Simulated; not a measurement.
**Question.** MgGa2O4 (spinel, Fd-3m) is relaxed with r²SCAN (plane waves, PAW). What lattice parameters of the conventional cell result?

**Answer.** a = 8.340 Å.

**Question.** Give the free coordinates with the occupied sites.

**Answer.** In one choice of origin and axes:

```csv
atom,site,symmetry,x,y,z
Ga,16c,.-3m,0.1250,0.1250,0.1250
Mg,8b,-43m,0.5000,0.5000,0.5000
O,32e,.3m,0.3637,0.3637,0.3637
```

**Question.** Is it a metal or does it have a gap at this level?

**Answer.** A gap of 4.10 eV, direct.

The r²SCAN relaxation kept the symmetry of its start; of distortions, only those at the zone centre were tested. Spin–orbit coupling is left out wherever it is not named.

Potentials: the later of the program's two PAW sets.
